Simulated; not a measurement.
SiC (P6_3mc), relaxed with PBE (plane waves, PAW): a = b = 3.0955 Å, c = 20.2437 Å, α = β = 90.00°, γ = 120.00°.

* **gap (eV)**: 1.78
* **ΔH_f (eV/atom)**: -0.20
* **B₀ by P(V) fit (GPa)**: 213
* **K_Hill (GPa)**: 213
* **G_Hill (GPa)**: 186
* **ε∞**: 7.10
* **ε0**: 10.5
* **highest Γ mode, no LO–TO term (cm⁻¹)**: 930
* **electron conductivity mass (mₑ)**: 0.38
* **Θ_D (K)**: 1140

Question: The same phase is relaxed and computed with r²SCAN in the same code. What are the cell and these values now?

Answer: a = 3.079 Å, b = 3.079 Å, c = 20.137 Å, α = 90.00°, β = 90.00°, γ = 120.00°.

- gap (eV) = 2.13
- ΔH_f (eV/atom) = -0.30
- B₀ by P(V) fit (GPa) = 227
- K_Hill (GPa) = 228
- G_Hill (GPa) = 203
- ε∞ = 6.59
- ε0 = 9.90
- highest Γ mode, no LO–TO term (cm⁻¹) = 965
- electron conductivity mass (mₑ) = 0.37
- Θ_D (K) = 1190

Not the usual ambient phase: SiC, P6_3mc (Pearson symbol hP16). All cells were relaxed under the symmetry of their starts (and spin orders); stability against distortions was not tested throughout.

Potentials: the later of the program's two PAW sets.

The program is a plane-wave DFT code.

Formation energies count from the lowest solids of the elements computed at the same level, not from gases.
